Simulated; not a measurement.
A run. Input:

Input:
```yaml
crystal:
  lattice:
    - [5.94395725, 0.0, 0.0]
    - [0.0, 5.94395725, 0.0]
    - [0.0, 0.0, 5.94395725]
  atoms:
    - { symbol: Cs, position: [0.0, 0.0, 0.0] }
    - { symbol: Pb, position: [0.5, 0.5, 0.5] }
    - { symbol: Br, position: [0.0, 0.5, 0.5] }
    - { symbol: Br, position: [0.5, 0.5, 0.0] }
    - { symbol: Br, position: [0.5, 0.0, 0.5] }
kpoints:
  mp_grid: { grid: [5, 5, 5] }
hamiltonian:
  xc: r2scan
  pseudopotentials: { kind: paw }
scf:
  occupations: { method: gaussian, width: 0.01 }
relax:
  f_tol: 0.01
  max_steps: 60
  cell: { stress_tol: 0.004 }
output: { eigenvalues: true }
```

Output (shortened):

```
Pseudopotential: Cs, paw, valence charge 9
Pseudopotential: Pb, paw, valence charge 14
Pseudopotential: Br, paw, valence charge 7
Functional definition: r2SCAN
Crystal: 5 atoms, lattice volume = 210.004 Å³
Basis set: ecut = 500 eV, 5377 PW (Γ), exchange–correlation on 180×180×180 points (64 copies of the dense FFT grid, shifted against one another)
Bands: 27, of which v1, the nominal top of the filled ones, is band 22 counted from 1 (21 counted from 0)
Symmetry: 48 space group operations
Space group: Pm-3m (ITA 221), of the structure as read, at distance tolerance 5.9e-5 Å
k-points: 10 of 125
SCF iter   1: F=—  HF=-25992.753890 eV  |F-HF|=—  |Δ(HF+E_count)|=         —  Δρ=3.41e-3  dr2=2.64e-2  dr2_τ=8.16e-3  ethr=1.77e-3  ⟨swp⟩=8.2  Hψ=1503  notcnv=0
preconditioner: auto → Resta (q_TF=auto, 2.103 Å⁻¹)
SCF iter   2: F=—  HF=-25992.767286 eV  |F-HF|=—  |Δ(HF+E_count)|=   1.34e-2  Δρ=1.36e-3  dr2=5.19e-3  dr2_τ=2.02e-4  ethr=6.00e-5  ⟨swp⟩=3.2  Hψ=640  notcnv=0  defer=10
SCF iter   3: F=—  HF=-25992.766428 eV  |F-HF|=—  |Δ(HF+E_count)|=   8.59e-4  Δρ=2.94e-4  dr2=1.56e-4  dr2_τ=2.05e-5  ethr=1.18e-5  ⟨swp⟩=3.0  Hψ=563  notcnv=0  defer=10
SCF iter   4: F=—  HF=-25992.766485 eV  |F-HF|=—  |Δ(HF+E_count)|=   5.73e-5  Δρ=8.20e-5  dr2=1.35e-5  dr2_τ=8.83e-7  ethr=3.54e-7  ⟨swp⟩=2.0  Hψ=515  notcnv=0  defer=10
SCF iter   5: F=—  HF=-25992.766451 eV  |F-HF|=—  |Δ(HF+E_count)|=   3.43e-5  Δρ=1.85e-5  dr2=5.75e-7  dr2_τ=3.31e-8  ethr=3.07e-8  ⟨swp⟩=2.0  Hψ=389  notcnv=0  defer=10
SCF iter   6: F=-25992.766451 eV  HF=-25992.766451 eV  |F-HF|=9.68e-9  |Δ(HF+E_count)|=   6.56e-7  Δρ=2.73e-6  dr2=1.35e-8  dr2_τ=1.57e-9  ethr=2.27e-10  ⟨swp⟩=11.5  Hψ=1515  notcnv=0
SCF 1 converged in 6 iterations: F = -25992.766451 eV  dr2 = 1.35e-8
relax step   1: F+E_penalty+E_count = -25992.76645132 eV  Δ(F+E_penalty+E_count) = +0.000e0 eV  max|allowed force component| = 0.0 eV/Å  Δτ_max = 0.0000 Å  P = -0.104 GPa  Ω = 210.004 Å³  (6 SCF iters, dr2 threshold 1.00e-7 eV, accepted)
Crystal: 5 atoms, lattice volume = 209.414 Å³
iter 1 solved again at ethr=9.03e-8 eV; its pass at ethr=3.10e-3 eV (dr2=3.97e-5 eV) is discarded
SCF iter   1: F=—  HF=-25992.766519 eV  |F-HF|=—  |Δ(HF+E_count)|=         —  Δρ=6.32e-5  dr2=2.13e-5  dr2_τ=7.10e-5  ethr=9.03e-8  ⟨swp⟩=3.4  Hψ=1740  notcnv=0
preconditioner: auto → Resta (q_TF=auto, 2.104 Å⁻¹)
SCF iter   2: F=—  HF=-25992.766773 eV  |F-HF|=—  |Δ(HF+E_count)|=   2.54e-4  Δρ=2.72e-5  dr2=4.08e-6  dr2_τ=1.81e-7  ethr=4.84e-8  ⟨swp⟩=2.4  Hψ=547  notcnv=0
SCF iter   3: F=—  HF=-25992.766772 eV  |F-HF|=—  |Δ(HF+E_count)|=   8.59e-7  Δρ=1.35e-5  dr2=9.85e-7  dr2_τ=1.24e-8  ethr=9.28e-9  ⟨swp⟩=2.3  Hψ=365  notcnv=0
SCF iter   4: F=-25992.766772 eV  HF=-25992.766772 eV  |F-HF|=1.60e-8  |Δ(HF+E_count)|=   1.31e-7  Δρ=2.83e-6  dr2=1.95e-8  dr2_τ=1.26e-9  ethr=6.14e-11  ⟨swp⟩=5.1  Hψ=1451  notcnv=0
SCF 2 converged in 4 iterations: F = -25992.766772 eV  dr2 = 1.95e-8
relax step   2: F+E_penalty+E_count = -25992.76677176 eV  Δ(F+E_penalty+E_count) = -3.204e-4 eV  max|allowed force component| = 0.0 eV/Å  Δτ_max = 0.0000 Å  P = -0.046 GPa  Ω = 209.414 Å³  energy of the carried Pulay correction = +4.482e-5 eV  (4 SCF iters, …
Crystal: 5 atoms, lattice volume = 208.956 Å³
iter 1 solved again at ethr=5.37e-8 eV; its pass at ethr=3.10e-3 eV (dr2=2.36e-5 eV) is discarded
SCF iter   1: F=—  HF=-25992.766738 eV  |F-HF|=—  |Δ(HF+E_count)|=         —  Δρ=4.89e-5  dr2=1.27e-5  dr2_τ=4.28e-5  ethr=5.37e-8  ⟨swp⟩=3.4  Hψ=1741  notcnv=0
preconditioner: auto → Resta (q_TF=auto, 2.104 Å⁻¹)
SCF iter   2: F=—  HF=-25992.766910 eV  |F-HF|=—  |Δ(HF+E_count)|=   1.72e-4  Δρ=2.10e-5  dr2=2.50e-6  dr2_τ=1.06e-7  ethr=2.88e-8  ⟨swp⟩=2.4  Hψ=547  notcnv=0
SCF iter   3: F=—  HF=-25992.766872 eV  |F-HF|=—  |Δ(HF+E_count)|=   3.87e-5  Δρ=1.06e-5  dr2=6.06e-7  dr2_τ=7.35e-9  ethr=5.67e-9  ⟨swp⟩=2.4  Hψ=386  notcnv=0
SCF iter   4: F=—  HF=-25992.766872 eV  |F-HF|=—  |Δ(HF+E_count)|=   2.56e-8  Δρ=2.19e-6  dr2=1.03e-8  dr2_τ=6.79e-10  ethr=1.38e-9  ⟨swp⟩=2.0  Hψ=477  notcnv=0
SCF iter   5: F=-25992.766872 eV  HF=-25992.766872 eV  |F-HF|=8.15e-10  |Δ(HF+E_count)|=   1.16e-8  Δρ=5.31e-7  dr2=5.96e-10  dr2_τ=5.20e-11  ethr=1.18e-11  ⟨swp⟩=5.4  Hψ=1081  notcnv=0
SCF 3 converged in 5 iterations: F = -25992.766872 eV  dr2 = 5.96e-10
relax step   3: F+E_penalty+E_count = -25992.76687167 eV  Δ(F+E_penalty+E_count) = -9.991e-5 eV  max|allowed force component| = 0.0 eV/Å  Δτ_max = 0.0000 Å  P = +0.000 GPa  Ω = 208.956 Å³  energy of the carried Pulay correction = +7.970e-5 eV  (5 SCF iters, …
Crystal: 5 atoms, lattice volume = 208.956 Å³
iter 1 solved again at ethr=2.32e-7 eV; its pass at ethr=3.10e-3 eV (dr2=1.02e-4 eV) is discarded
SCF iter   1: F=—  HF=-25992.766835 eV  |F-HF|=—  |Δ(HF+E_count)|=         —  Δρ=2.71e-6  dr2=2.08e-9  dr2_τ=8.88e-9  ethr=2.32e-7  ⟨swp⟩=4.0  Hψ=2353  notcnv=0
preconditioner: auto → Resta (q_TF=auto, 2.104 Å⁻¹)
SCF iter   2: F=—  HF=-25992.766798 eV  |F-HF|=—  |Δ(HF+E_count)|=   3.74e-5  Δρ=1.37e-6  dr2=5.09e-10  dr2_τ=1.43e-9  ethr=4.73e-12  ⟨swp⟩=4.4  Hψ=892  notcnv=0
SCF iter   3: F=—  HF=-25992.766798 eV  |F-HF|=—  |Δ(HF+E_count)|=   4.31e-9  Δρ=3.59e-7  dr2=5.24e-11  dr2_τ=9.54e-11  ethr=1.16e-12  ⟨swp⟩=2.0  Hψ=490  notcnv=0
SCF iter   4: F=—  HF=-25992.766798 eV  |F-HF|=—  |Δ(HF+E_count)|=  3.75e-10  Δρ=6.19e-8  dr2=4.52e-12  dr2_τ=1.93e-12  ethr=1.19e-13 (applied; sched 1.00e-12)  ⟨swp⟩=2.0  Hψ=490  notcnv=0
SCF iter   5: F=—  HF=-25992.766798 eV  |F-HF|=—  |Δ(HF+E_count)|=  3.64e-12  Δρ=2.29e-8  dr2=6.18e-13  dr2_τ=2.09e-13  ethr=1.03e-14 (applied; sched 1.00e-12)  ⟨swp⟩=2.1  Hψ=467  notcnv=0
SCF iter   6: F=-25992.766798 eV  HF=-25992.766798 eV  |F-HF|=3.64e-12  |Δ(HF+E_count)|=    0.00e0  Δρ=4.08e-9  dr2=1.74e-14  dr2_τ=4.48e-15  ethr=1.00e-12  ⟨swp⟩=5.0  Hψ=1050  notcnv=0
SCF 4 converged in 6 iterations: F = -25992.766798 eV  dr2 = 1.74e-14
relax step   4: F+E_penalty+E_count = -25992.76679809 eV  Δ(F+E_penalty+E_count) = +7.358e-5 eV  max|allowed force component| = 0.0 eV/Å  Δτ_max = 0.0000 Å  P = +0.000 GPa  Ω = 208.956 Å³  stress off target by 7.18e-5 GPa  SCF on the basis re-selected at this …
basis re-selected at this cell: Δ(F+E_penalty+E_count) = +7.358e-5 eV, ΔP =  0.000 GPa vs the last step
the relaxation is at rest under the 48 symmetry operations that the run kept from its start: a minimum is not shown …
SCF converged after 6 iterations
Stability not checked: this state was not tested for a lower state beside it, because too few of the mixer's solves of this state at the end of the SCF gave a …
Free energy (F): -25992.766798 eV
Harris-Foulkes:  -25992.766798 eV  (|F-HF|=3.64e-12)
Internal energy: -25992.766798 eV  (E = F + TS)
E sigma→0 (E₀):  -25992.766798 eV
Fermi energy:    4.099907 eV
--- Per-component energies (eV) ---
  E_band       = -277.947240
  E_kinetic    = 829.964710
  E_local      = -2697.212086  (includes V_loc(G=0)·N_el)
  E_nonlocal   = 589.790492
  E_hartree    = 991.026338
  E_xc         = -1124.404898
  E_vxc        = -628.348304  (∫ρ·V_xc dr)
  E_paw        = -22334.261141  (= ΣΔE_a)
  E_vpaw       = -389.327984  (= ΣTr[D̂ρ^β])
  E_aug_tail   = 0.000018  (compensation charges beyond the density's cutoff)
  E_vtau       = 35.133241  (kinetic-family band-sum trace: ∫τ·v_τ [+ j·A + Jᵃ·Aᵃ] dr)
  E_ewald      = -2248.211032
  E_core_change = 0.540800  (= ΣΔE_core)
  E_smearing   =  0.000000  (= −TS)
  E_closure    =  0.000000  (closes the sum)
  Σ components = -25992.766798   (vs F -25992.766798, Δ=0.00e0)
  [band-id]    e_kinetic+e_local+e_nonlocal+2·e_hartree+e_vxc+e_vpaw+e_augmentation_tail+e_vtau = -277.947237   (vs E_band -277.947240, Δ=2.80e-6)
--- Forces (eV/Å), atoms counted from 1 ---
  atom   1  Cs     0.00000000     0.00000000     0.00000000
  atom   2  Pb     0.00000000     0.00000000     0.00000000
  atom   3  Br     0.00000000     0.00000000     0.00000000
  atom   4  Br     0.00000000     0.00000000     0.00000000
  atom   5  Br     0.00000000     0.00000000     0.00000000
  max |Σ_I F_I| component: 0.0 eV/Å
--- Stress (GPa, compression-positive) ---
        0.000072       0.000000       0.000000
        0.000000       0.000072       0.000000
        0.000000       0.000000       0.000072
  P = ⅓ Tr σ = 0.0001 GPa (0.001 kbar)
--- Band table (eV; the first three rows and the last of 10) ---
  k-point 0: bands = ["-18.8348", "-14.2399", "-14.2399", "-14.1010", "-14.1010", "-14.1010", "-12.0017", "-11.3300", "-11.3300", "-5.2670", "-5.2670", "-5.2670", "-3.7818", "-1.0747", "-1.0747", "-1.0747", "1.0231", "1.0231", "1.0231", "1.1295", "1.1295", …
  k-point 1: bands = ["-18.8344", "-14.2398", "-14.2201", "-14.1014", "-14.1014", "-14.1010", "-11.9597", "-11.4077", "-11.3294", "-5.2634", "-5.2633", "-5.2633", "-4.1130", "-1.0430", "-1.0430", "-0.4045", "0.9816", "0.9816", "0.9823", "1.0909", "1.0909", …
  k-point 2: bands = ["-18.8339", "-14.2398", "-14.1875", "-14.1018", "-14.1018", "-14.1010", "-11.8427", "-11.5836", "-11.3285", "-5.2578", "-5.2574", "-5.2574", "-4.4877", "-0.9884", "-0.9884", "0.3681", "0.8999", "0.8999", "0.9186", "1.0416", "1.0416", …
  k-point 9: bands = ["-18.8325", "-14.1572", "-14.1572", "-14.1026", "-14.1026", "-14.1026", "-11.6742", "-11.6054", "-11.6054", "-5.6277", "-5.2912", "-5.2912", "-5.2839", "0.3108", "0.3672", "0.3672", "0.6490", "0.6490", "1.4073", "1.4073", "1.4426", …
--- Relaxed structure (3 steps of the walk, 3 accepted, 1 SCFs on fresh bases) ---
  F+E_penalty+E_count = -25992.76679809 eV   max|allowed force component| = 0.0 eV/Å   (the final SCF, on the basis selected at the relaxed cell)
  cell:  # Å, volume = 208.9564 Å³
    - [5.9340590837841924, 0.0, 0.0]
    - [0.0, 5.9340590837841924, 0.0]
    - [0.0, 0.0, 5.9340590837841924]
  atoms:
    - { symbol: Cs, position: [0.0, 0.0, 0.0] }
    - { symbol: Pb, position: [0.49999999999999994, 0.49999999999999994, 0.49999999999999994] }
    - { symbol: Br, position: [0.0, 0.49999999999999994, 0.49999999999999994] }
    - { symbol: Br, position: [0.49999999999999994, 0.49999999999999994, 0.0] }
    - { symbol: Br, position: [0.49999999999999994, 0.0, 0.49999999999999994] }
```

Cost: very roughly 22 core-seconds on shared cores.

This is a known high-temperature phase of the composition, computed here at zero pressure and temperature. The r²SCAN relaxation kept the symmetry of its start; its stability against distortions is not shown here. Spin–orbit coupling is left out wherever it is not named.

Potentials: the later of the program's two PAW sets.

The program is a plane-wave DFT code.
